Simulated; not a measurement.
## Data sheet: HgTe (DFT)

HgTe:
```cif
data_Hg2Te2
_chemical_formula_sum 'Hg2 Te2'
_space_group_name_H-M_alt 'P 1'
_space_group_IT_number 1
_cell_length_a 4.27306
_cell_length_b 4.27306
_cell_length_c 6.72654
_cell_angle_alpha 90.000
_cell_angle_beta 90.000
_cell_angle_gamma 90.000
loop_
_space_group_symop_operation_xyz
  'x, y, z'
loop_
_atom_site_label
_atom_site_type_symbol
_atom_site_fract_x
_atom_site_fract_y
_atom_site_fract_z
_atom_site_occupancy
Hg1 Hg 0.50000 0.00000 0.50011 1
Hg2 Hg 0.00000 0.50000 0.49989 1
Te1 Te 0.00000 0.00000 0.00000 1
Te2 Te 0.50000 0.50000 0.00000 1
```

Space group P4/mmm (No. 123), L1₀ or tetragonal B2; conventional cell a = 3.022 Å, b = 3.022 Å, c = 6.727 Å, α = 90.00°, β = 90.00°, γ = 90.00°.

Method: r²SCAN+D4 (plane waves, PAW). Geometry: relaxed at this level of theory. Other levels are named where they apply.

### Cell and energy

* **Volume per atom**: 30.71 Å³
* **Density**: 8.87 g/cm³
* **Formation energy from the elements (no fitted shifts)**: 0.056 eV/atom

### Electronic structure

- Electronic character: metallic (no gap)
- Density of states at the Fermi level: 0.44 states/eV per atom (mean over ±0.08 eV)
- Gap with spin–orbit coupling: none (metallic)

### Mechanics

Bulk modulus (Birch–Murnaghan fit): 265 kbar
Pressure derivative B′: 6.9

### Phonons

Highest zone-centre frequency: 16.9 meV
Zone-centre stability: a degenerate pair of very soft imaginary modes (5.8i cm⁻¹) at Γ of the four-atom cell above, too close to zero to settle whether the structure is stable

### Charges

* **Bader charges**: Hg +0.07, Te -0.07 e

A made-up cell: these elements were put on the sites of a structure type; neither database checked (COD, Materials Project) lists it. It is not the phase usual at ambient conditions (space group No. 216). The cell was relaxed with r²SCAN+D4 under the symmetry of its start. As this level gives no gap, phonon frequencies hold no LO–TO term and depend on the k-mesh and smearing (Fermi–Dirac, 0.1 eV here). Point labels and valley counts follow the cell and symmetry of the run, lower than the named group. The references are the lowest solids computed at this level, not always the standard phases. Spin–orbit coupling is left out wherever it is not named.

Potentials: the later of the program's two PAW sets.
